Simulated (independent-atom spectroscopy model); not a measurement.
**Li₂VCl₄: ion backscattering**

Material: Li₂VCl₄, density 2.473 g/cm³ (from a DFT-relaxed cell). Simulated ion backscattering from a thin film (Rutherford cross sections with L'Ecuyer screening, mean atomic weights, no energy loss or resonances); ideal resolution, and atoms about as light as the ion give no peak.

Input settings:

```yaml
task: "rbs"
elements: ["Li", "V", "Cl"]
counts: [2, 1, 4]
density: 2.473   # g/cm^3
ion: "He"
ion_energy: 2.0   # MeV
scattering_angle: 170   # deg
```

Conditions: 2 MeV ⁴He ions, scattering angle 170°.

```
energy (keV)  assignment  relative intensity  kinematic factor  cross section (b/sr)
         147          Li                0.72            0.0733               0.00533
        1275          Cl               100.0            0.6375                 0.370
        1463           V                46.3            0.7316                 0.685
```

Q: How do the shares of the listed intensity compare with the atomic fractions?

A: Cl: 68.0 % of the intensity, 57.1 % of the atoms; V: 31.5 % of the intensity, 14.3 % of the atoms; Li: 0.5 % of the intensity, 28.6 % of the atoms. The Rutherford cross section grows roughly as Z².
